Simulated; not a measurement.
**Is this Zn2Cd3Se stable against decomposition?**

All numbers below come from DFT PBE, scalar-relativistic, plane waves, PAW. All cells share a 420 eV cutoff and Γ-centred k meshes spaced about 0.3 Å⁻¹ or finer (0.25 for metals, 2π included). No spin polarisation.

Energies over the elements count from the elements' standard structures at the same level, with no fitted energy shifts.

Temperature and zero-point effects are left out. The reference form of Se is held partly by dispersion forces, which this level lacks.

The competitors are the elements and 9 reference phases of this chemical system (from databases or known types, among them CdSe, CdSe2, Zn3Cd, Zn3CdSe4, Zn4CdSe5, ZnCd3Se4, ZnCdSe2, ZnSe), relaxed at the same level; other known phases may be missing.

The candidate was reached from: a cell proposed by chemical analogy.

```cif
data_structure
_symmetry_space_group_name_H-M 'P-4m2'
_symmetry_Int_Tables_number 115
_cell_length_a 4.2659
_cell_length_b 4.2659
_cell_length_c 7.8649
_cell_angle_alpha 90.000
_cell_angle_beta 90.000
_cell_angle_gamma 90.000
_cell_volume 143.13
loop_
_atom_site_label
_atom_site_type_symbol
_atom_site_symmetry_multiplicity
_atom_site_Wyckoff_symbol
_atom_site_fract_x
_atom_site_fract_y
_atom_site_fract_z
_atom_site_occupancy
Zn1 Zn 2 g 0.50000 0.00000 0.73137 1
Cd1 Cd 2 g 0.00000 0.50000 0.75280 1
Cd2 Cd 1 c 0.50000 0.50000 0.50000 1
Se1 Se 1 a 0.00000 0.00000 0.00000 1
```

Q: Is it stable, and against what?

A: Not stable. Its formation energy is 0.004 eV/atom. The lowest competing mixture at this composition is this:

```csv
phase,space group,source,share of atoms,ΔE_f (eV/atom)
Zn,-,element,0.1667,-0.0039
Cd,-,element,0.5000,-0.0060
ZnSe,F-43m (No. 216),Materials Project,0.3333,-0.713
```

The lowest database cells of Zn (-0.0039) and Cd (-0.0060) lie slightly below the reference, hence the non-zero entries.

The mixture lies at -0.241 eV/atom, and the candidate lies 0.24 eV/atom above it. The margin is far too high for a likely synthesis.
